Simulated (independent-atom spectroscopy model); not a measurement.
## X-ray reflectivity of MgF₂ / InP

Model calculation of the specular X-ray reflectivity by Parratt recursion with Névot-Croce roughness and Henke factors; no beam divergence or background; θ is the grazing angle of incidence, not 2θ. Photon energy 8047.8 eV; layers from the top.

| layer | density (g/cm³) | thickness (nm) | roughness of its top (nm) |
| --- | --- | --- | --- |
| MgF₂ | 3.02 | 4.26 | 0.82 |
| InP | 4.81 | substrate | 0.59 |

(θ (°), log₁₀ R): (0.100, -0.01), (0.150, -0.02), (0.200, -0.03), (0.250, -0.07), (0.300, -0.35), (0.350, -1.17), (0.400, -1.74), (0.450, -2.24), (0.500, -2.73), (0.550, -3.23), (0.600, -3.63), (0.650, -3.73), (0.700, -3.66), (0.750, -3.59), (0.800, -3.57), (0.850, -3.58), (0.900, -3.62), (0.950, -3.68), (1.000, -3.77), (1.050, -3.87), (1.100, -3.99), (1.150, -4.14), (1.200, -4.30), (1.250, -4.48), (1.300, -4.69), (1.350, -4.93), (1.400, -5.20), (1.450, -5.54), (1.500, -5.97), (1.550, -6.59), (1.600, -7.75), (1.650, -7.16), (1.700, -6.64), (1.750, -6.41), (1.800, -6.29), (1.850, -6.25), (1.900, -6.25), (1.950, -6.29), (2.000, -6.35), (2.050, -6.44), (2.100, -6.55), (2.150, -6.67), (2.200, -6.81), (2.250, -6.97), (2.300, -7.15), (2.350, -7.33), (2.400, -7.53), (2.450, -7.72), (2.500, -7.91), (2.550, -8.08)

The reflectivity stays below one half from 0.3° on. Away from its ends the grid shows 2 minima deeper than 0.02 in log₁₀ R, and log₁₀ R is -8.1 at 2.55°.
